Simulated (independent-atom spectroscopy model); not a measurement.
Ion backscattering of Zn₈Cu₅

Material: Zn₈Cu₅, density 8.352 g/cm³ (from a DFT-relaxed cell). Calculated for a thin film: kinematic factor at the mean atomic weight, Rutherford cross section in the laboratory frame with L'Ecuyer screening, area = atoms × cross section. Energy loss, isotope splitting and nuclear resonances are left out, resolution is ideal, and atoms about as light as the ion give no peak.

Conditions: 2 MeV ⁴He ions, scattering angle 170°.

```
energy (keV)  assignment  relative intensity  kinematic factor  cross section (b/sr)
        1557          Cu                58.4            0.7785                  1.09
        1568          Zn               100.0            0.7840                  1.17
```
